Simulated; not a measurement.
This input for zincblende-structured RaSe was spoiled on purpose:

```yaml
crystal:
  lattice:
    - [0.0, 3.6680633871, 3.6680633871]
    - [3.6680633871, 0.0, 3.6680633871]
    - [3.6680633871, 3.6680633871, 0.0]
  atoms:
    - { symbol: Ra, position: [0.0, 0.0, 0.0] }
    - { symbol: Se, position: [0.25, 0.25, 0.25] }
basis:
  ecutwfc: 600
  ecutrho_ratio: 5
kpoints:
  mp_grid: { grid: [6, 6, 6] }
hamiltonian:
  xc: lda
scf:
  occupations: { method: gaussian, width: 0.05 }
  convergence: { dr2_threshold: -1.0e-06 }
  max_iter: 50
output:
  forces: true
  stress: true
```

Launched as:
```sh
dft run input.yaml --threads 4 --pin off --max-ram 4096MiB --backend cpu --events-out ev --progress --plain --runs-dir out
```

**Question.** What is wrong with it?

**Answer.** A threshold that can't be met. Against the sound input: scf.convergence.dr2_threshold: -1e-06 (the cap on iterations is only a precaution).

What the program printed:

```
Error: invalid value for `scf.convergence.dr2_threshold`: must be finite and > 0; got -0.000001 eV
```

The input was refused before any iteration. Run time: 0.02 s on 4 threads of Arm Neoverse N1, with other jobs on the host, peak memory 0.07 GiB. The run before the change (LDA, 600 eV, 6×6×6 mesh) gave:

```tsv
run	P (GPa)	gap on the mesh (eV)	cell moment (μB)	largest force component (eV/Å)
sound	0.0	1.74	–	0.000
```

This is a trial structure: the heavier alkaline earths' oxides and chalcogenides take the rock-salt structure.

Of that run: Kohn–Sham gaps of semilocal functionals lie under measured ones, often by a third or more.
